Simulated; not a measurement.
Task: Each is relaxed and computed with DFT-PBE with PAW potentials. Which is the only metal?
A) AlN, rock salt
B) InAs, rock salt
C) GaN, rock salt
D) LiCl, rock salt

Result: B, InAs, rock salt. InAs: metal; LiCl: gap 6.26 eV; GaN: gap 0.41 eV (indirect); AlN: gap 4.44 eV (indirect). Built on a structure type that need not be the filed one of that space group: InAs, rock salt. Not the usual ambient phase: InAs, rock salt; GaN, rock salt; AlN, rock salt. All cells were relaxed under the symmetry of their starts (and spin orders); stability against distortions was not tested throughout. Spin–orbit coupling is left out wherever it is not named.

Potentials: the later of the program's two PAW sets.
